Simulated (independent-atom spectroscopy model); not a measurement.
Calculated thin-foil intensities (RBEB ionisation, xraylib yields and rates) for an ideal detector. Only a fixed set of main lines is modelled (Kα, Kβ; from Sc Lℓ, Lη, Lα, Lβ1-4,6,15, Lγ1-3; from Gd Mα and Mβ, which are rough), and Siegbahn partners within 80 eV are merged at their weighted mean. Lines under 0.5 % are left out. Conditions: 200 keV beam, spectrum up to 20 keV.

Question: Every element of the compound shows at least one peak. Which elements are present, and in what ratio?

| energy (keV) | relative intensity |
| --- | --- |
| 0.525 | 100.0 |
| 3.954 | 1.7 |
| 4.331 | 0.56 |
| 4.465 | 45.0 |
| 4.827 | 20.0 |
| 4.897 | 7.9 |
| 4.993 | 3.8 |
| 5.157 | 7.1 |
| 5.531 | 3.2 |
| 5.589 | 1.1 |
| 5.633 | 92.8 |
| 5.804 | 1.8 |
| 6.196 | 6.2 |
| 6.206 | 41.1 |
| 6.317 | 9.0 |
| 6.370 | 0.87 |
| 6.587 | 15.5 |
| 7.183 | 7.1 |
| 7.482 | 3.6 |

In this model the signal per atom, relative to the largest, is 0.539 for the peak at 0.525, 0.969 for the peak at 4.465, 1.00 for the peak at 5.633.

Answer: BaSm₂O₄. Assignments: 0.525 O Kα1,2, 3.954 Ba Lℓ, 4.331 Ba Lη, 4.465 Ba Lα1,2, 4.827 Ba Lβ1, 4.897 Ba Lβ3,4, 4.993 Sm Lℓ, 5.157 Ba Lβ2,15, 5.531 Ba Lγ1, 5.589 Sm Lη, 5.633 Sm Lα1,2, 5.804 Ba Lγ2,3, 6.196 Sm Lβ4, 6.206 Sm Lβ1, 6.317 Sm Lβ3, 6.370 Sm Lβ6, 6.587 Sm Lβ2,15, 7.183 Sm Lγ1, 7.482 Sm Lγ2,3. Intensity over signal per atom gives O 100.0/0.539 ≈ 190, Ba 45.0/0.969 ≈ 46, Sm 92.8/1.00 ≈ 93, in the ratio 4 : 1 : 2.
